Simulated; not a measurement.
A starting guess for YN:

```yaml
crystal:
  lattice:
    - [3.38578, 0.00000, 0.00000]
    - [0.00000, 3.38578, 0.00000]
    - [0.00000, 0.00000, 5.96171]
  atoms:
    - { symbol: Y, position: [0.00000, 0.50000, 0.00000] }
    - { symbol: Y, position: [0.50000, 0.00000, 0.50000] }
    - { symbol: N, position: [0.00000, 0.00000, 0.25000] }
    - { symbol: N, position: [0.00000, 0.00000, 0.75000] }
```

What pressure does DFT-r²SCAN with PAW potentials find here?

9.7 GPa.

Cell and atoms are relaxed under the start's symmetry. What changes?

The volume grows by 7.9 % and the energy changes by -38 meV/atom; space group P4_2/mmc. Structure at the end of this first relaxation, on a coarse k-mesh:
```yaml
crystal:
  lattice:
    - [3.48685, 0.00000, 0.00000]
    - [0.00000, 3.48685, 0.00000]
    - [0.00000, 0.00000, 6.06633]
  atoms:
    - { symbol: Y, position: [0.00000, 0.50000, 0.00000] }
    - { symbol: Y, position: [0.50000, 0.00000, 0.50000] }
    - { symbol: N, position: [0.00000, 0.00000, 0.25000] }
    - { symbol: N, position: [0.00000, 0.00000, 0.75000] }
```

The cell is a constructed one: a structure type filled with these elements; neither database checked (COD, Materials Project) lists it. COD files the formula under space group No. 225, so this cell is another polymorph or a model. Its standing as an ambient phase is unchecked. The cell was relaxed with r²SCAN under the symmetry of its start; its stability against distortions is not shown here. No spin polarisation was allowed.

Potentials: the later of the program's two PAW sets.
